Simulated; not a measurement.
### Question
Monolayer Cr (flat, started from the triangular type and free to distort within Cmmm, 2 atoms in a rectangular cell) is relaxed with DFT-PBE with PAW potentials. What in-plane lattice results?

### Answer
a = 2.915 Å, b = 3.944 Å. The layer has moved far from the ideal triangular lattice, where b/a would be √3.

Electronic character: metallic. Work function: 4.55 eV. Magnetic order: antiferromagnetic. Net moment: 0.00 μB per atom.

The layer was typed in or built on a layer type; whether it exists free-standing was not checked. It is flat by the symmetry kept. Symmetry was held in the PBE relaxation, as lowered by the spin order; its stability against distortions is not shown here. Spin order of the final state: antiferromagnetic. A ferromagnetic start, tried only on the much tighter triangular lattice before the relaxation (a = 2.342 Å), lost its moment there and lay higher in energy. It was not tried again at the relaxed lattice, so ferromagnetic or other orders may lie lower still.

Potentials: the later of the program's two PAW sets.
